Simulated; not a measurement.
AlN:
```cif
data_Al2N2
_chemical_formula_sum 'Al2 N2'
_space_group_name_H-M_alt 'P63/mmc'
_space_group_IT_number 194
_space_group_name_Hall '-P 6c 2c'
_cell_length_a 3.27573
_cell_length_b 3.27573
_cell_length_c 4.10178
_cell_angle_alpha 90.000
_cell_angle_beta 90.000
_cell_angle_gamma 120.000
loop_
_atom_site_label
_atom_site_type_symbol
_atom_site_symmetry_multiplicity
_atom_site_Wyckoff_symbol
_atom_site_fract_x
_atom_site_fract_y
_atom_site_fract_z
_atom_site_occupancy
Al1 Al 2 d 0.66667 0.33333 0.25000 1
N1 N 2 c 0.33333 0.66667 0.25000 1
```

Relaxed at zero pressure with LDA in a plane-wave PAW code.

Question: The volume is lowered by 3 % and shape and atoms relax at that volume. What pressure results, and how do the axes share the change?

Answer: 7.2 GPa; a -0.9 %, b -0.9 %, c -1.3 %; the energy rises by 6 meV/atom.

Question: The gap sampled on the k-mesh is 3.62 eV before. And after?

Answer: 3.85 eV.

Question: Give the new structure.

Answer: 
Space group P6₃/mmc (No. 194); a = b = 3.247 Å, c = 4.049 Å, α = β = 90.00°, γ = 120.00°

```json
[
 {"atom": "Al", "site": "2d", "symmetry": "-6m2", "x": "0.6667", "y": "0.3333", "z": "0.2500"},
 {"atom": "N", "site": "2c", "symmetry": "-6m2", "x": "0.3333", "y": "0.6667", "z": "0.2500"}
]
```

The phase is kept; no other phase was compared at this pressure.

Space group P6_3/mmc. The workflow started from a Materials Project entry (that database holds measured and hypothetical structures alike); the Crystallography Open Database copy checked does not list it. It is not the phase usual at ambient conditions (wurtzite, space group No. 186). Symmetry was held in the LDA relaxation; phonons on a q-mesh show no instability.

Potentials: the later of the program's two PAW sets.
